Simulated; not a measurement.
# Computed properties of K₂Se

K2Se:
```cif
data_K2Se
_chemical_formula_sum 'K2 Se1'
_space_group_name_H-M_alt 'P 1'
_space_group_IT_number 1
_cell_length_a 5.38187
_cell_length_b 5.38187
_cell_length_c 5.38187
_cell_angle_alpha 60.000
_cell_angle_beta 60.000
_cell_angle_gamma 60.000
loop_
_space_group_symop_operation_xyz
  'x, y, z'
loop_
_atom_site_label
_atom_site_type_symbol
_atom_site_fract_x
_atom_site_fract_y
_atom_site_fract_z
_atom_site_occupancy
K1 K 0.25000 0.25000 0.25000 1
K2 K 0.75000 0.75000 0.75000 1
Se1 Se 0.00000 0.00000 0.00000 1
```

Space group Fm-3m (No. 225), anti-fluorite; conventional cell a = b = c = 7.611 Å, α = β = γ = 90.00°.

Method: DFT-PBEsol with PAW potentials. Geometry: relaxed at this level of theory. Other levels are named where they apply.

Cell and energy:

```json
{
 "volume_per_atom": "36.74 Å³",
 "density": "2.37 g/cm³",
 "Formation energy from the elements (no fitted shifts)": "-1.09 eV/atom"
}
```

Electronic structure:

```json
{
  "band_gap": "2.11 eV (indirect)",
  "valence_band_maximum": "at X",
  "conduction_band_minimum": "at Γ",
  "smallest_direct_gap_on_the_standard_path": "2.27 eV",
  "electron_effective_mass": "0.31 mₑ (isotropic)",
  "Electron effective mass with spin–orbit coupling": "0.31 mₑ (isotropic)",
  "Hole effective mass with spin–orbit coupling": "2.1, 2.1, 7.4 mₑ (principal values)",
  "HSE06 gap on the PBEsol cell": "3.08 eV",
  "Gap with spin–orbit coupling": "2.02 eV"
}
```

Mechanics:

```json
{
 "Bulk modulus (Birch–Murnaghan fit)": "174 kbar",
 "Pressure derivative B′": "4.4",
 "Elastic constants (relaxed ions, GPa)": "C11 = 30.8, C12 = 10.7, C44 = 8.0",
 "mechanical_stability": "stable (all eigenvalues of C positive)",
 "hill_bulk_and_shear_moduli": "17.4 and 8.8 GPa",
 "Young's modulus": "22.5 GPa",
 "Poisson's ratio": "0.28",
 "debye_temperature_from_the_elastic_constants": "192 K"
}
```

Dielectric response:

```json
{
 "Electronic dielectric constant ε∞ (DFPT)": "3.36",
 "Born charges (a third of the trace)": "K +0.95, Se -1.91 e"
}
```

Charges:

```json
{
 "bader_charges": "K +0.74, Se -1.49 e"
}
```

The first step of the workflow began from a Materials Project structure, measured or hypothetical; the Crystallography Open Database files this formula in space group No. 225, but the cells were not matched. Its standing as an ambient phase is unchecked. Symmetry was held in the PBEsol relaxation; its stability against distortions is not shown here. The references are the lowest solids computed at this level, not always the standard phases. Scalar-relativistic: spin–orbit coupling is off unless named, which matters more the heavier the elements.

Potentials: the later of the program's two PAW sets.
